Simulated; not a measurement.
## GeRh single point

input.yaml

```yaml
crystal:
  lattice:
    - [1.8543219, 3.21177531, 0.0]
    - [-1.8543219, 3.21177531, 0.0]
    - [0.0, 0.0, 4.91372835]
  atoms:
    - { symbol: Rh, position: [0.0, 0.0, 0.0] }
    - { symbol: Rh, position: [0.0, 0.0, 0.5] }
    - { symbol: Ge, position: [0.3333, 0.3334, 0.25] }
    - { symbol: Ge, position: [0.6666, 0.6667, 0.75] }
  symmetry: { tolerance: 0.0003 }
kpoints:
  mp_grid: { grid: [8, 8, 5], shift: [0, 0, 0] }
  band_path:
    path:
      - [0.0, 0.0, 0.0]
      - [0.49999991, -3.5e-07, 0.0]
      - [0.66666632, 0.33333282, 0.0]
      - [0.0, 0.0, 0.0]
      - [0.0, 0.0, 0.5]
      - [0.49999991, -3.5e-07, 0.5]
      - [0.66666632, 0.33333282, 0.5]
      - [0.0, 0.0, 0.5]
      - [0.49999991, -3.5e-07, 0.5]
      - [0.49999991, -3.5e-07, 0.0]
      - [0.66666632, 0.33333282, 0.5]
    npoints: 6
magnetization:
  spin_polarized: false
scf:
  occupations: { method: methfessel_paxton, width: 0.1278 }
  lower_state_search: "off"
  max_iter: 200
hamiltonian:
  pseudopotentials: { kind: paw }
  xc: r2scan
basis:
  ecutwfc: 500
  fft_grid_basis: typed
output:
  forces: true
  stress: true
  eigenvalues: true
  bader: true
  populations: true
  elf: true
  write_potential: true
  volumetric_format: npy
  dos:
    e_range: [-12, 8]
    de: 0.05
    projected: { site_lists: { Ge: [Ge], Rh: [Rh] } }
checkpoint:
  read: saved_state
```

The saved state is an earlier solution for the same cell, perhaps on another mesh. 

Output (shortened):

```
Warning: the atoms were moved onto the symmetric positions of the space group found under crystal.symmetry.tolerance 3.0e-4 (fractional; no operation is sought that the atoms, as they stand in a round, miss by more than twice it, and no atom is moved by as much as it), and the run uses the moved positions.
Pseudopotentials: kind: paw
Pseudopotential: Rh, paw, valence charge 17, recommended cutoff 500 eV (meta_gga), Rh.paw
Pseudopotential: Ge, paw, valence charge 14, recommended cutoff 500 eV (meta_gga), Ge.paw
Functional definition: r2SCAN
  exchange = r2scan_x(k0 = k0, k1 = k1, a1 = a1)
  correlation = r2scan_c
Crystal: 4 atoms, lattice volume = 58.529 Å³
Basis set: ecut = 500 eV, 1457 PW (Γ), exchange–correlation on 120×120×144 points (64 copies of the dense FFT grid, shifted against one another)
Bands: 38, of which v1, the nominal top of the filled ones, is band 31 counted from 1 (30 counted from 0)
Symmetry: 24 space group operations
Space group: P63/mmc (ITA 194), of the structure as read, at distance tolerance 1.2e-3 Å
k-points: 30 of 320
Initial density: read from a saved state, or passed on in memory by an earlier SCF of this step, an earlier step, the calling program or the single point that the run made first
Functional: x = r2scan, c = r2scan; τ floored in thin density (d = 2e-4 eV/Å³)
Free energy (F): -21437.3045 eV
Harris-Foulkes:  -21437.3045 eV  (|F-HF|=2.33e-8)
Internal energy: -21437.3056 eV  (E = F + TS)
E sigma→0 (E₀):  -21437.3048 eV
Entropy (-TS):   0.0010 eV (0.255 meV/atom)
Fermi energy:    17.4317 eV
--- Stress (GPa, compression-positive) ---
        9.1708       0.0000       0.0000
        0.0000       9.1708       0.0000
        0.0000       0.0000      52.2813
  P = ⅓ Tr σ = 23.5410 GPa (235.410 kbar)
--- Bader charges: 4 sites ---
  site symbol  charge [e]  shift [e]
     0     Rh     -0.4875     0.0017
     1     Rh     -0.4875     0.0017
     2     Ge      0.4875     0.0017
     3     Ge      0.4875     0.0017
```

Total energies depend on the potentials used, so only differences within one code and one set of settings carry meaning.

Origin: a known structure type with other elements, at an estimated volume, so it need not be a known compound. Caveats: atoms or cell far from equilibrium.

The run behind this (4 atoms in its input) needed 31 s on one thread (processor not recorded). The program was a development build.
